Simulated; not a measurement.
Co2Si (Pnma) was relaxed and computed twice (plane waves, PAW), once with PBEsol and once with r²SCAN.

```
                                                                                      run 1                                                                         run 2
--------------------------------  ---------------------------------------------------------  ----------------------------------------------------------------------------
cell                              a = 4.807 Å, b = 3.672 Å, c = 6.970 Å, α = β = γ = 90.00°  a = 4.8532 Å, b = 3.7035 Å, c = 6.9644 Å, α = 90.00°, β = 90.00°, γ = 90.00°
ΔH_f (eV/atom)                                                                        -0.54                                                                         -0.32
B₀ by P(V) fit (GPa)                                                                    249                                                                           228
spin order, net moment (μB/atom)                                    ferromagnetic; net 0.14                                                       ferromagnetic; net 0.51
```

Q: Which run used which functional?

A: Run 1 is PBEsol, run 2 is r²SCAN.

Spin orders computed, not proven ground states: Co2Si, Pnma (Co on 4c, Co on 4c, Si on 4c) with PBEsol ferromagnetic; Co2Si, Pnma (Co on 4c, Co on 4c, Si on 4c) with r²SCAN ferromagnetic. All cells were relaxed under the symmetry of their starts (and spin orders); stability against distortions was not tested throughout.

Potentials: the earlier of the program's two PAW sets. The files were generated under PBE; for other functionals the program regenerates the frozen cores, and for LDA and PBEsol the local potential too.

The program is a plane-wave DFT code.

Formation energies count from the lowest solids of the elements computed at the same level, not from gases.
